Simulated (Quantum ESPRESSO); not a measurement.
**BPO$_{4}$: field gradients at the nuclei**

```yaml
crystal:
  lattice:
    - [4.46097, 0.00000, 0.00000]
    - [-2.23048, 3.86331, 0.00000]
    - [0.00000, 0.00000, 9.91199]
  atoms:
    - { symbol: B, position: [0.46559, 0.00000, 0.33333] }
    - { symbol: B, position: [0.00000, 0.46559, 0.66667] }
    - { symbol: B, position: [0.53441, 0.53441, 0.00000] }
    - { symbol: P, position: [0.46482, 0.00000, 0.83333] }
    - { symbol: P, position: [0.00000, 0.46482, 0.16667] }
    - { symbol: P, position: [0.53518, 0.53518, 0.50000] }
    - { symbol: O, position: [0.72848, 0.13553, 0.71889] }
    - { symbol: O, position: [0.86447, 0.59295, 0.05222] }
    - { symbol: O, position: [0.40705, 0.27152, 0.38556] }
    - { symbol: O, position: [0.13553, 0.72848, 0.28111] }
    - { symbol: O, position: [0.59295, 0.86447, 0.94778] }
    - { symbol: O, position: [0.27152, 0.40705, 0.61444] }
    - { symbol: O, position: [0.28196, 0.40540, 0.10982] }
    - { symbol: O, position: [0.59460, 0.87656, 0.44315] }
    - { symbol: O, position: [0.12344, 0.71804, 0.77649] }
    - { symbol: O, position: [0.40540, 0.28196, 0.89018] }
    - { symbol: O, position: [0.87656, 0.59460, 0.55685] }
    - { symbol: O, position: [0.71804, 0.12344, 0.22351] }
```
The cell comes from the Materials Project (a computed structure). It is BPO4 in P3₁21; whether this form has been observed was not checked. Stability against distortions was not tested. Forces on the atoms reach 0.75 eV/Å at this level.

Convention: |Vzz| is the largest principal value, η_Q = (Vxx − Vyy)/Vzz, |C_Q| = |eQVzz/h|. Cores are frozen. Against all-electron runs on small test molecules, this scheme's |Vzz| missed by −2 to +6 % on O. P had no test against all-electron runs.

Quadrupole moments taken as inputs (sizes, barn, from the tables of PySCF and pymatgen): ¹¹B 0.0406, ¹⁷O 0.0256.

### Question
What do the calculations give at each independent site (field gradients by a PBE PAW density (pw.x of a modified build of Quantum ESPRESSO, JTH datasets) with the all-electron reconstruction of Petrilli and co-workers, 22.5 Ha, k-mesh 6×6×3 through Γ)?

### Answer
| site | site symmetry | Vzz (a.u.) | η_Q | ∣C_Q∣ (MHz) |
|---|---|---|---|---|
| B (atoms 1, 2, 3) | 2 | under 0.02 | – | under 0.19 (¹¹B) |
| P (atoms 4, 5, 6) | 2 | 0.156 | 0.62 | – |
| O1 (atoms 7, 8, 9, 10, 11, 12) | 1 | 1.307 | 0.29 | 7.86 (¹⁷O) |
| O2 (atoms 13, 14, 15, 16, 17, 18) | 1 | 1.317 | 0.28 | 7.92 (¹⁷O) |
